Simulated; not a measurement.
A run. Input:

Input:
```yaml
crystal:
  lattice:
    - [3.4987378325, 0.0, 0.0]
    - [0.0, 3.4987378325, 0.0]
    - [0.0, 0.0, 6.9984675418]
  atoms:
    - { symbol: Si, position: [0.0, 0.0, 0.5] }
    - { symbol: Ni, position: [0.5, 0.5, 0.0] }
    - { symbol: Ni, position: [0.5, 0.5, 0.5] }
    - { symbol: Ni, position: [0.5, 0.0, 0.256738452] }
    - { symbol: Ni, position: [0.5, 0.0, 0.743261548] }
    - { symbol: Ni, position: [0.0, 0.5, 0.256738452] }
    - { symbol: Ni, position: [0.0, 0.5, 0.743261548] }
    - { symbol: Ge, position: [0.0, 0.0, 0.0] }
kpoints:
  mp_grid: { grid: [12, 12, 6] }
hamiltonian:
  xc: r2scan
  pseudopotentials: { kind: paw }
scf:
  occupations: { method: gaussian, width: 0.05 }
relax:
  f_tol: 0.01
  max_steps: 60
  cell: { stress_tol: 0.03 }
output: { eigenvalues: true }
```

Output (shortened):

```
Pseudopotential: Si, paw, valence charge 4
Pseudopotential: Ni, paw, valence charge 18
Pseudopotential: Ge, paw, valence charge 14
Functional definition: r2SCAN
Crystal: 8 atoms, lattice volume = 85.669 Å³
Basis set: ecut = 500 eV, 2153 PW (Γ), exchange–correlation on 108×108×216 points (64 copies of the dense FFT grid, shifted against one another)
Bands: 76, of which v1, the nominal top of the filled ones, is band 63 counted from 1 (62 counted from 0)
Symmetry: 16 space group operations
Space group: P4/mmm (ITA 123), of the structure as read, at distance tolerance 4.4e-5 Å
k-points: 112 of 864
SCF iter   1: F=—  HF=-40016.117650 eV  |F-HF|=—  |Δ(HF+E_count)|=         —  Δρ=2.64e-2  dr2=4.76e-1  dr2_τ=2.64e-1  ethr=1.77e-3  ⟨swp⟩=5.8  Hψ=30641  notcnv=0  defer=30
preconditioner: auto → Kerker (q_TF=auto, 2.909 Å⁻¹)
SCF iter   2: F=—  HF=-40016.455518 eV  |F-HF|=—  |Δ(HF+E_count)|=   3.38e-1  Δρ=6.68e-3  dr2=2.15e-2  dr2_τ=3.29e-3  ethr=3.78e-4  ⟨swp⟩=3.0  Hψ=18035  notcnv=0  defer=763
SCF iter   3: F=—  HF=-40016.447020 eV  |F-HF|=—  |Δ(HF+E_count)|=   8.50e-3  Δρ=9.90e-3  dr2=7.28e-2  dr2_τ=1.55e-4  ethr=1.70e-5  ⟨swp⟩=3.0  Hψ=15838  notcnv=0  defer=763
SCF iter   4: F=—  HF=-40016.441674 eV  |F-HF|=—  |Δ(HF+E_count)|=   5.35e-3  Δρ=1.14e-2  dr2=9.62e-2  dr2_τ=3.01e-4  ethr=1.70e-5  ⟨swp⟩=2.2  Hψ=13537  notcnv=0  defer=763
SCF iter   5: F=—  HF=-40016.435897 eV  |F-HF|=—  |Δ(HF+E_count)|=   5.78e-3  Δρ=2.82e-3  dr2=2.94e-3  dr2_τ=1.80e-5  ethr=1.70e-5  ⟨swp⟩=2.0  Hψ=11799  notcnv=0  defer=761
SCF iter   6: F=—  HF=-40016.437379 eV  |F-HF|=—  |Δ(HF+E_count)|=   1.48e-3  Δρ=1.70e-3  dr2=2.07e-3  dr2_τ=1.12e-5  ethr=2.33e-6  ⟨swp⟩=2.1  Hψ=13475  notcnv=0  defer=754
SCF iter   7: F=—  HF=-40016.438454 eV  |F-HF|=—  |Δ(HF+E_count)|=   1.08e-3  Δρ=5.39e-3  dr2=1.93e-2  dr2_τ=6.80e-5  ethr=1.65e-6  ⟨swp⟩=2.0  Hψ=15092  notcnv=0  defer=754  recentre
SCF iter   8: F=—  HF=-40016.437253 eV  |F-HF|=—  |Δ(HF+E_count)|=   1.20e-3  Δρ=4.16e-4  dr2=1.01e-4  dr2_τ=7.00e-7  ethr=1.65e-6  ⟨swp⟩=2.0  Hψ=13959  notcnv=0  defer=749
SCF iter  14: F=-40016.437274 eV  HF=-40016.437274 eV  |F-HF|=3.56e-8  |Δ(HF+E_count)|=   8.17e-8  Δρ=6.80e-6  dr2=3.72e-8  dr2_τ=9.60e-11  ethr=7.94e-11  ⟨swp⟩=9.5  Hψ=46387  notcnv=0
SCF 1 converged in 14 iterations: F = -40016.437274 eV  dr2 = 3.72e-8
relax step   1: F+E_penalty+E_count = -40016.43727446 eV  Δ(F+E_penalty+E_count) = +0.000e0 eV  max|allowed force component| = 3.913e-4 eV/Å  Δτ_max = 0.0000 Å  P = +0.002 GPa  Ω = 85.669 Å³  (14 SCF iters, dr2 threshold 1.00e-7 eV, accepted)
Crystal: 8 atoms, lattice volume = 85.669 Å³
iter 1 solved again at ethr=1.32e-7 eV; its pass at ethr=3.10e-3 eV (dr2=1.66e-4 eV) is discarded
SCF iter   1: F=—  HF=-40016.437292 eV  |F-HF|=—  |Δ(HF+E_count)|=         —  Δρ=6.91e-6  dr2=3.82e-8  dr2_τ=1.34e-10  ethr=1.32e-7  ⟨swp⟩=4.0  Hψ=57306  notcnv=0
preconditioner: auto → Kerker (q_TF=auto, 2.909 Å⁻¹)
SCF iter   2: F=—  HF=-40016.437275 eV  |F-HF|=—  |Δ(HF+E_count)|=   1.70e-5  Δρ=1.87e-5  dr2=2.35e-7  dr2_τ=8.77e-10  ethr=3.03e-11  ⟨swp⟩=3.4  Hψ=23133  notcnv=0
SCF iter   3: F=—  HF=-40016.437274 eV  |F-HF|=—  |Δ(HF+E_count)|=   1.41e-8  Δρ=1.32e-6  dr2=9.17e-10  dr2_τ=2.86e-11  ethr=3.03e-11  ⟨swp⟩=2.0  Hψ=13613  notcnv=0
SCF iter   4: F=—  HF=-40016.437274 eV  |F-HF|=—  |Δ(HF+E_count)|=  9.46e-11  Δρ=1.63e-6  dr2=1.84e-9  dr2_τ=1.07e-11  ethr=1.00e-12  ⟨swp⟩=2.0  Hψ=15067  notcnv=0
SCF iter   5: F=—  HF=-40016.437274 eV  |F-HF|=—  |Δ(HF+E_count)|=  2.26e-10  Δρ=1.91e-6  dr2=2.46e-9  dr2_τ=1.73e-11  ethr=1.00e-12  ⟨swp⟩=2.0  Hψ=11679  notcnv=0
SCF iter   6: F=—  HF=-40016.437274 eV  |F-HF|=—  |Δ(HF+E_count)|=  9.46e-11  Δρ=1.13e-6  dr2=8.88e-10  dr2_τ=1.91e-11  ethr=1.00e-12  ⟨swp⟩=2.0  Hψ=11337  notcnv=0
SCF iter   7: F=—  HF=-40016.437274 eV  |F-HF|=—  |Δ(HF+E_count)|=  5.09e-11  Δρ=3.28e-7  dr2=8.74e-11  dr2_τ=1.06e-12  ethr=1.00e-12  ⟨swp⟩=1.0  Hψ=8512  notcnv=0
SCF iter   8: F=—  HF=-40016.437274 eV  |F-HF|=—  |Δ(HF+E_count)|=  2.18e-11  Δρ=3.22e-7  dr2=7.94e-11  dr2_τ=6.21e-13  ethr=1.00e-12  ⟨swp⟩=1.0  Hψ=8512  notcnv=0
SCF iter   9: F=-40016.437274 eV  HF=-40016.437274 eV  |F-HF|=3.64e-11  |Δ(HF+E_count)|=  7.28e-12  Δρ=1.43e-7  dr2=1.62e-11  dr2_τ=1.19e-13  ethr=1.00e-12  ⟨swp⟩=5.3  Hψ=44707  notcnv=0
SCF 2 converged in 9 iterations: F = -40016.437274 eV  dr2 = 1.62e-11
relax step   2: F+E_penalty+E_count = -40016.43727450 eV  Δ(F+E_penalty+E_count) = -3.420e-8 eV  max|allowed force component| = 4.198e-4 eV/Å  Δτ_max = 0.0000 Å  P = +0.002 GPa  Ω = 85.669 Å³  stress off target by 7.75e-3 GPa  SCF on the basis re-selected at …
basis re-selected at this cell: Δ(F+E_penalty+E_count) = -3.420e-8 eV, ΔP =  0.000 GPa vs the last step
the relaxation is at rest under the 16 symmetry operations that the run kept from its start: a minimum is not shown …
SCF converged after 9 iterations
Free energy (F): -40016.437274 eV
Harris-Foulkes:  -40016.437274 eV  (|F-HF|=3.64e-11)
Internal energy: -40016.430351 eV  (E = F + TS)
E sigma→0 (E₀):  -40016.433813 eV
Entropy (-TS):   -0.006924 eV (-0.865 meV/atom)
Fermi energy:    18.297788 eV
--- Per-component energies (eV) ---
  E_band       = -1803.068677
  E_kinetic    = 1864.610987
  E_local      = -23883.276854  (includes V_loc(G=0)·N_el)
  E_nonlocal   = 4296.639813
  E_hartree    = 10202.710651
  E_xc         = -599.848467
  E_vxc        = -830.341368  (∫ρ·V_xc dr)
  E_paw        = -12431.210890  (= ΣΔE_a)
  E_vpaw       = -3715.056854  (= ΣTr[D̂ρ^β])
  E_aug_tail   = 0.001384  (compensation charges beyond the density's cutoff)
  E_vtau       = 58.932967  (kinetic-family band-sum trace: ∫τ·v_τ [+ j·A + Jᵃ·Aᵃ] dr)
  E_ewald      = -19463.094364
  E_core_change = -2.962610  (= ΣΔE_core)
  E_smearing   = -0.006924  (= −TS)
  E_closure    =  0.000000  (closes the sum)
  Σ components = -40016.437274   (vs F -40016.437274, Δ=0.00e0)
  [band-id]    e_kinetic+e_local+e_nonlocal+2·e_hartree+e_vxc+e_vpaw+e_augmentation_tail+e_vtau = -1803.068623   (vs E_band -1803.068677, Δ=5.38e-5)
--- Forces (eV/Å), atoms counted from 1 ---
  atom   1  Si     0.00000000     0.00000000     0.00000000
  atom   2  Ni     0.00000000     0.00000000     0.00000000
  atom   3  Ni     0.00000000     0.00000000     0.00000000
  atom   4  Ni     0.00000000     0.00000000    -0.00041980
  atom   5  Ni     0.00000000     0.00000000     0.00041980
  atom   6  Ni     0.00000000     0.00000000    -0.00041980
  atom   7  Ni     0.00000000     0.00000000     0.00041980
  atom   8  Ge     0.00000000     0.00000000     0.00000000
  max |Σ_I F_I| component: 2.08e-17 eV/Å
--- Stress (GPa, compression-positive) ---
        0.006874       0.000000       0.000000
        0.000000       0.006874       0.000000
        0.000000       0.000000      -0.007750
  P = ⅓ Tr σ = 0.0020 GPa (0.020 kbar)
--- Band table (eV; the first three rows and the last of 112) ---
  k-point 0: bands = ["-88.5441", "-88.5174", "-88.5109", "-88.4920", "-88.4920", "-88.4710", "-47.5416", "-47.5416", "-47.5322", "-47.5031", "-47.5031", "-47.4967", "-47.4875", "-47.4875", "-47.4703", "-47.4682", "-47.4533", "-47.4533", "-47.3502", …
  k-point 1: bands = ["-88.5440", "-88.5182", "-88.5102", "-88.4920", "-88.4920", "-88.4710", "-47.5409", "-47.5409", "-47.5305", "-47.5051", "-47.5051", "-47.4992", "-47.4864", "-47.4864", "-47.4702", "-47.4683", "-47.4533", "-47.4533", "-47.3481", …
  k-point 2: bands = ["-88.5438", "-88.5194", "-88.5092", "-88.4920", "-88.4920", "-88.4711", "-47.5393", "-47.5393", "-47.5261", "-47.5086", "-47.5086", "-47.5053", "-47.4847", "-47.4847", "-47.4699", "-47.4687", "-47.4533", "-47.4533", "-47.3435", …
  k-point 111: bands = ["-88.5348", "-88.5046", "-88.5046", "-88.5046", "-88.5046", "-88.4735", "-47.5571", "-47.5571", "-47.5555", "-47.5554", "-47.5143", "-47.5143", "-47.4752", "-47.4425", "-47.4370", "-47.4370", "-47.4231", "-47.4231", "-47.4122", …
--- Relaxed structure (1 steps of the walk, 1 accepted, 1 SCFs on fresh bases) ---
  F+E_penalty+E_count = -40016.43727450 eV   max|allowed force component| = 4.198e-4 eV/Å   (the final SCF, on the basis selected at the relaxed cell)
  cell:  # Å, volume = 85.6694 Å³
    - [3.4987378325, 0.0, 0.0]
    - [0.0, 3.4987378325, 0.0]
    - [0.0, 0.0, 6.9984675418]
  atoms:
    - { symbol: Si, position: [0.0, 0.0, 0.5] }
    - { symbol: Ni, position: [0.5, 0.5, 0.0] }
    - { symbol: Ni, position: [0.5, 0.5, 0.5] }
    - { symbol: Ni, position: [0.5, 0.0, 0.256738452] }
    - { symbol: Ni, position: [0.5, 0.0, 0.7432615479999999] }
    - { symbol: Ni, position: [0.0, 0.5, 0.256738452] }
    - { symbol: Ni, position: [0.0, 0.5, 0.7432615479999999] }
    - { symbol: Ge, position: [0.0, 0.0, 0.0] }
```

Cost: roughly 4 core-minutes on shared cores.

The first step of the workflow began from a Materials Project structure, measured or hypothetical; the Crystallography Open Database copy checked does not list it. With Si and Ge taken as one species the cell has the higher symmetry Pm-3m, so it may be an ordered model of a mixed-site phase. Its standing as an ambient phase is unchecked. The r²SCAN relaxation kept the symmetry of its start; whether a distortion lowers the energy is not shown. No spin polarisation was allowed. Spin–orbit coupling is left out wherever it is not named.

Potentials: the later of the program's two PAW sets.

The program is a plane-wave DFT code.
